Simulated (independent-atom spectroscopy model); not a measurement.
Computed as the mass-weighted sum of elemental attenuation coefficients from the Elam tables.

Task: What fraction of a narrow beam of 200 keV photons passes 6.6 mm of K₈ThMo₆O₂₄ (density 3.59 g/cm³)?

Result: The formula mass is 1504 g/mol (xraylib weights).

```csv
element,atoms,mass fraction,μ/ρ (cm²/g),product
K,8,0.2079,0.1319,0.02741
Th,1,0.1542,1.234,0.1903
Mo,6,0.3827,0.2423,0.09273
O,24,0.2552,0.1237,0.03157
```

The sum is μ/ρ = 0.3420 cm²/g, so μ = 1.228 cm⁻¹ and the transmission is exp(−μt) = 0.445.
